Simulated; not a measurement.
Consider the following.

YOF:
```xyz
6
Lattice="1.8871 1.0895 6.2728 -1.8871 1.0895 6.2728 0.0000 -2.1790 6.2728" Properties=species:S:1:pos:R:3 pbc="T T T"
Y      0.0000     0.0000    13.9495
Y      0.0000     0.0000     4.8690
O      0.0000     0.0000    11.6962
O      0.0000     0.0000     7.1222
F      0.0000     0.0000     2.4492
F      0.0000     0.0000    16.3693
```

This is the PBEsol-relaxed structure. x, y and z are the axes in which the lattice vectors are written.

### Question
All from the unnamed program at the PBEsol level (PAW), unless another level is named. Estimate the bulk modulus (Birch–Murnaghan fit).

### Answer
139 GPa.

### Question
Predict the elastic constants (relaxed ions, GPa).

### Answer
C11 = 239, C12 = 105, C13 = 101, C14 = 25.3, C33 = 206, C44 = 81.1.

Space group R-3m. The workflow started from a Materials Project entry (that database holds measured and hypothetical structures alike); the Crystallography Open Database files this formula in space group No. 166, but the cells were not matched. Its standing as an ambient phase is unchecked. The PBEsol relaxation kept the symmetry of its start; its stability against distortions is not shown here. No spin polarisation was allowed.

Potentials: the later of the program's two PAW sets.
